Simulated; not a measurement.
Na3Bi:
```cif
data_Bi2Na6
_chemical_formula_sum 'Na6 Bi2'
_space_group_name_H-M_alt 'P63/mmc'
_space_group_IT_number 194
_space_group_name_Hall '-P 6c 2c'
_cell_length_a 5.41336
_cell_length_b 5.41336
_cell_length_c 9.63387
_cell_angle_alpha 90.000
_cell_angle_beta 90.000
_cell_angle_gamma 120.000
loop_
_atom_site_label
_atom_site_type_symbol
_atom_site_symmetry_multiplicity
_atom_site_Wyckoff_symbol
_atom_site_fract_x
_atom_site_fract_y
_atom_site_fract_z
_atom_site_occupancy
Na1 Na 4 f 0.66667 0.33333 0.08261 1
Na2 Na 2 b 0.00000 0.00000 0.25000 1
Bi1 Bi 2 c 0.33333 0.66667 0.25000 1
```

Relaxed with PBEsol.

Decompose the optical modes at the zone centre into irreducible representations, and say which are infrared and Raman allowed.

Point group 6/mmm: Γ_opt = A1g + 2A2u + 3B1g + B2u + E1g + 2E1u + 3E2g + E2u. Infrared: A2u, E1u. Raman: A1g, E1g, E2g.

Assign frequencies (DFPT, PBEsol in a plane-wave PAW code).

E2g 33, B1g 60, A2u 66, B1g 74, E2u 79, E1u 92, E2g 121, E1g 121, A2u 131, B1g 136, A1g 179, E1u 179, E2g 180, B2u 187 cm⁻¹.

Subscripts of B labels follow the axes of the standard setting.

Space group P6_3/mmc. The workflow started from a Materials Project entry (that database holds measured and hypothetical structures alike); the Crystallography Open Database files this formula in space group No. 194, but the cells were not matched. Its standing as an ambient phase is unchecked. Symmetry was held in the PBEsol relaxation; whether a distortion lowers the energy is not shown. As this level gives no gap, phonon frequencies hold no LO–TO term and depend on the k-mesh and smearing (Fermi–Dirac, 0.1 eV here). Scalar-relativistic: spin–orbit coupling is off unless named, which matters more the heavier the elements.

Potentials: the later of the program's two PAW sets.
